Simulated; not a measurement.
Input:

BaTiO$_{3}$:
```cif
data_BaO3Ti
_chemical_formula_sum 'Ba1 Ti1 O3'
_space_group_name_H-M_alt 'P 1'
_space_group_IT_number 1
_cell_length_a 4.01933
_cell_length_b 4.01933
_cell_length_c 4.01933
_cell_angle_alpha 90.000
_cell_angle_beta 90.000
_cell_angle_gamma 90.000
loop_
_space_group_symop_operation_xyz
  'x, y, z'
loop_
_atom_site_label
_atom_site_type_symbol
_atom_site_fract_x
_atom_site_fract_y
_atom_site_fract_z
_atom_site_occupancy
Ba1 Ba 0.50000 0.50000 0.50000 1
Ti1 Ti 0.00000 0.00000 0.00000 1
O1 O 0.00000 0.50000 0.00000 1
O2 O 0.50000 0.00000 0.00000 1
O3 O 0.00000 0.00000 0.50000 1
```

This is the PBE-relaxed structure.

Question: All from PBE in a plane-wave PAW code, unless another level is named. Give the electron effective mass with spin–orbit coupling, band 1 of 2 at the edge.

Answer: 1.2 along [100], 0.80 along [110], 0.66 along [111] (mₑ).

Question: And the gap with spin–orbit coupling?

Answer: 1.77 eV.

Question: And the formation energy from the elements (no fitted shifts)?

Answer: -3.07 eV/atom.

Question: What about the HSE06 gap on the PBE cell?

Answer: 3.15 eV.

Question: What about the valence-band maximum?

Answer: at R.

Space group Pm-3m (cubic perovskite). This is a known high-temperature phase of the composition, computed here at zero pressure and temperature. Symmetry was held in the PBE relaxation. At this level the phase is dynamically unstable (imaginary phonons). No spin polarisation was allowed. The references are the lowest solids computed at this level, not always the standard phases (solids in place of the gases). Spin–orbit coupling is left out wherever it is not named.

Potentials: the later of the program's two PAW sets.
